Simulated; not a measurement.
ScAg:
```cif
data_AgSc
_chemical_formula_sum 'Sc1 Ag1'
_space_group_name_H-M_alt 'Pm-3m'
_space_group_IT_number 221
_space_group_name_Hall '-P 4 2 3'
_cell_length_a 3.41516
_cell_length_b 3.41516
_cell_length_c 3.41516
_cell_angle_alpha 90.000
_cell_angle_beta 90.000
_cell_angle_gamma 90.000
loop_
_atom_site_label
_atom_site_type_symbol
_atom_site_symmetry_multiplicity
_atom_site_Wyckoff_symbol
_atom_site_fract_x
_atom_site_fract_y
_atom_site_fract_z
_atom_site_occupancy
Sc1 Sc 1 b 0.50000 0.50000 0.50000 1
Ag1 Ag 1 a 0.00000 0.00000 0.00000 1
```

Relaxed with r²SCAN.

### Question
Which orbitals make up the states near the Fermi level in DFT-r²SCAN with PAW potentials?

### Answer
Within 0.5 eV of the Fermi level: Sc 3d 72 %, outside the projected shells 17 %. Projections are on Löwdin-orthogonalised atomic valence shells; empty p or d shells of many metals are not among them.

### Question
Tabulate the density of states.

### Answer
States/eV per cell of 2 atoms, in 0.25 eV bins, energy from the Fermi level.

| E (eV) | total | Ag 4d | Sc 3d | Sc 4s |
|---|---|---|---|---|
| -7.35 | 0.00 | 0.00 | 0.00 | 0.00 |
| -7.10 | 0.06 | 0.00 | 0.00 | 0.03 |
| -6.85 | 0.13 | 0.00 | 0.00 | 0.06 |
| -6.60 | 0.19 | 0.01 | 0.00 | 0.09 |
| -6.35 | 0.28 | 0.03 | 0.00 | 0.12 |
| -6.10 | 1.27 | 0.83 | 0.05 | 0.18 |
| -5.85 | 7.56 | 6.35 | 0.34 | 0.38 |
| -5.60 | 8.67 | 7.88 | 0.32 | 0.20 |
| -5.35 | 10.53 | 9.95 | 0.36 | 0.05 |
| -5.10 | 7.52 | 7.18 | 0.20 | 0.03 |
| -4.85 | 3.56 | 3.24 | 0.07 | 0.08 |
| -4.60 | 1.95 | 1.67 | 0.04 | 0.09 |
| -4.35 | 0.66 | 0.37 | 0.03 | 0.11 |
| -4.10 | 0.44 | 0.11 | 0.04 | 0.12 |
| -3.85 | 0.47 | 0.10 | 0.05 | 0.13 |
| -3.60 | 0.51 | 0.10 | 0.07 | 0.14 |
| -3.35 | 0.56 | 0.09 | 0.10 | 0.15 |
| -3.10 | 0.60 | 0.09 | 0.12 | 0.13 |
| -2.85 | 0.69 | 0.11 | 0.17 | 0.10 |
| -2.60 | 0.84 | 0.13 | 0.24 | 0.07 |
| -2.35 | 0.77 | 0.10 | 0.28 | 0.06 |
| -2.10 | 0.72 | 0.09 | 0.32 | 0.08 |
| -1.85 | 0.57 | 0.06 | 0.27 | 0.09 |
| -1.60 | 0.46 | 0.04 | 0.20 | 0.12 |
| -1.35 | 0.53 | 0.04 | 0.23 | 0.15 |
| -1.10 | 1.09 | 0.05 | 0.64 | 0.20 |
| -0.85 | 1.33 | 0.06 | 0.79 | 0.20 |
| -0.60 | 1.46 | 0.07 | 0.85 | 0.20 |
| -0.35 | 1.42 | 0.07 | 0.86 | 0.15 |
| -0.10 | 1.32 | 0.06 | 0.85 | 0.07 |
| 0.15 | 1.51 | 0.07 | 1.04 | 0.05 |
| 0.40 | 3.00 | 0.12 | 2.50 | 0.02 |
| 0.65 | 3.31 | 0.15 | 2.93 | 0.00 |
| 0.90 | 0.51 | 0.01 | 0.46 | 0.00 |
| 1.15 | 3.12 | 0.07 | 2.82 | 0.04 |
| 1.40 | 2.43 | 0.05 | 2.24 | 0.05 |
| 1.65 | 2.73 | 0.05 | 2.50 | 0.07 |
| 1.90 | 2.49 | 0.06 | 2.23 | 0.07 |
| 2.15 | 2.20 | 0.07 | 1.93 | 0.07 |
| 2.40 | 5.16 | 0.19 | 4.71 | 0.09 |
| 2.65 | 3.08 | 0.08 | 2.75 | 0.07 |
| 2.90 | 0.81 | 0.02 | 0.60 | 0.05 |
| 3.15 | 0.58 | 0.01 | 0.42 | 0.04 |
| 3.40 | 0.59 | 0.01 | 0.42 | 0.04 |
| 3.65 | 1.93 | 0.01 | 1.22 | 0.37 |
| 3.90 | 1.61 | 0.01 | 0.83 | 0.30 |
| 4.15 | 1.16 | 0.01 | 0.46 | 0.18 |
| 4.40 | 0.98 | 0.01 | 0.30 | 0.13 |
| 4.65 | 0.72 | 0.00 | 0.19 | 0.09 |
| 4.90 | 0.65 | 0.00 | 0.13 | 0.07 |

The workflow started from a Materials Project entry (that database holds measured and hypothetical structures alike); the Crystallography Open Database files this formula in space group No. 221, but the cells were not matched. Its standing as an ambient phase is unchecked. The r²SCAN relaxation kept the symmetry of its start; whether a distortion lowers the energy is not shown. No spin polarisation was allowed. Spin–orbit coupling is left out wherever it is not named.

Potentials: the later of the program's two PAW sets.
